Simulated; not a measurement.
Starting cell, MoSe₂ (2H-MoS2 type, space group P6_3/mmc):

```xyz
6
Lattice="3.3049 0.0000 0.0000 -1.6525 2.8621 0.0000 0.0000 0.0000 13.0914" Properties=species:S:1:pos:R:3 pbc="T T T"
Mo     0.0000     1.9081     3.2729
Mo     1.6525     0.9540     9.8186
Se     0.0000     1.9081     8.1616
Se     1.6525     0.9540     1.6159
Se     1.6525     0.9540     4.9298
Se     0.0000     1.9081    11.4755
```

In each cell atom 4 (Se, nearest neighbour Mo at 2.527 Å; its periodic images, 3.3 Å or more away, move with it) moves by s·(-0.654, 0.378, 0.656) (towards the nearest neighbour), the rest being held.

Method: r2SCAN+rVV10 (plane waves to 500 eV, PAW, scalar-relativistic). k mesh 9×9×2 (Γ-centred), Fermi-Dirac smearing 0.05 eV. Energies are smeared free energies. Left out: 2 of 11 points, with atoms too close for the PAW data. As the smearing reaches across the gap at some points, energies and forces of such displacements shift with the k mesh and the smearing. MoSe2 is run without spin polarisation. MoSe2 was relaxed with its symmetry unable to fall. The PAW data are the program's earlier set. ΔE is measured from the undisplaced structure.

The scan covers s from -0.760 to 0.456 Å in 9 points.

Is the energy the same for displacements of ±0.456 Å, and if not, which side lies higher?

Not even: the positive side lies higher at ±0.456 Å. With its periodic images moving along, the atom's site symmetry in this cell is 3m..

What force acts on the atom along the line at s = -0.760 Å?

2.82 eV/Å.

What is the energy change at s = 0.456 Å?

2072 meV/cell.

What is the force constant k = d²E/ds² of this move at s = 0?

11.7 eV/Å².

(A displaced cell: forces are minus the slopes of the energy, force constants its curvatures, and phonons follow from these.)
